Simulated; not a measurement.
Start of a relaxation, CO put at a bridge Sn-Sn site (MnSn₂, I4/mcm (No. 140), (1 1 0) face):

```xyz
16
Lattice="5.4128 0.0000 0.0000 -2.7064 4.6982 0.0000 0.0000 0.0000 29.5465" Properties=species:S:1:pos:R:3 pbc="T T T"
Sn    0.0000    3.8993    8.5000
Sn    0.0000    0.7990    8.5000
Sn    2.7064    2.3491   10.0501
Mn    4.0596    0.0000   10.8491
Mn    1.3532    0.0000   10.8491
Sn    0.0000    2.3491   11.6481
Sn    2.7064    3.9079   13.2127
Sn    2.7064    0.7904   13.2127
Sn    0.0000    2.3491   14.9080
Mn    1.3532    0.0000   15.5500
Mn    4.0596    0.0000   15.5500
Sn    2.7064    2.3491   16.4515
Sn    0.0000    3.9246   17.9828
Sn    0.0000    0.7737   17.9828
C     1.3532    0.0000   19.5428
O     1.3532    0.0000   20.6928
```

All numbers below come from DFT PBE, scalar-relativistic, plane waves, PAW. Settings: cutoff 420 eV, Γ-centred mesh 6×6×1 on the computed 16-atom cell, Gaussian smearing of 0.10 eV; collinear spin. A dipole correction removes the field between periodic images along c.

Atoms 1, 2, 3, 4, 5, 6 (counted from 1) are held. The cell is fixed. Force threshold 0.03 eV/Å.

Task: Where does it end?

Result: The energy falls by 0.367 eV in 6 steps, to:

```xyz
16
Lattice="5.4128 0.0000 0.0000 -2.7064 4.6982 0.0000 0.0000 0.0000 29.5465" Properties=species:S:1:pos:R:3 pbc="T T T"
Sn    0.0000    3.8993    8.5000
Sn    0.0000    0.7990    8.5000
Sn    2.7064    2.3491   10.0501
Mn    4.0596    0.0000   10.8491
Mn    1.3532    0.0000   10.8491
Sn    0.0000    2.3491   11.6481
Sn    2.7199    3.9013   13.1998
Sn    2.6929    0.7970   13.1998
Sn    0.0000    2.3491   14.7677
Mn    1.3532    0.0000   15.6350
Mn    4.0596    0.0000   15.5181
Sn    2.7064    2.3491   16.3877
Sn    0.0756    3.8437   17.8993
Sn   -0.0756    0.8545   17.8993
C     1.3532    0.0000   19.6576
O     1.3532    0.0000   20.8242
```

The end is the local minimum or symmetric point that this start leads to.

The state reached may not be the lowest one. The program reads another magnetic order as possibly lower. Moments started parallel, and an antiferromagnetic order may lie lower. Semilocal functionals without U can misjudge the magnetic state of such a slab.

Cost: 1 run of about 78 core-minutes, on Arm Neoverse V1 (shared hosts).